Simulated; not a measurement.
Consider the following.

SbSI:
```cif
data_I4S4Sb4
_chemical_formula_sum 'Sb4 S4 I4'
_space_group_name_H-M_alt 'Pnma'
_space_group_IT_number 62
_space_group_name_Hall '-P 2ac 2n'
_cell_length_a 8.29250
_cell_length_b 4.01389
_cell_length_c 9.93680
_cell_angle_alpha 90.000
_cell_angle_beta 90.000
_cell_angle_gamma 90.000
loop_
_atom_site_label
_atom_site_type_symbol
_atom_site_symmetry_multiplicity
_atom_site_Wyckoff_symbol
_atom_site_fract_x
_atom_site_fract_y
_atom_site_fract_z
_atom_site_occupancy
Sb1 Sb 4 c 0.12752 0.75000 0.12437 1
S1 S 4 c 0.15901 0.25000 0.95123 1
I1 I 4 c 0.48887 0.25000 0.16918 1
```

This is the LDA-relaxed structure.

Q: All from plane-wave PAW LDA, unless another level is named. Give the Bader charges.

A: Sb +1.08, S -0.73, I -0.35 e.

The workflow started from a Materials Project entry (that database holds measured and hypothetical structures alike); the Crystallography Open Database files this formula in space group No. 62, but the cells were not matched. Whether it is the stable phase at ambient conditions was not checked. Symmetry was held in the LDA relaxation; whether a distortion lowers the energy is not shown. A crystal of weakly bound chains computed without a dispersion correction: the cell and the soft elastic constants depend strongly on that. Scalar-relativistic: spin–orbit coupling is off unless named, which matters more the heavier the elements.

Potentials: the later of the program's two PAW sets.
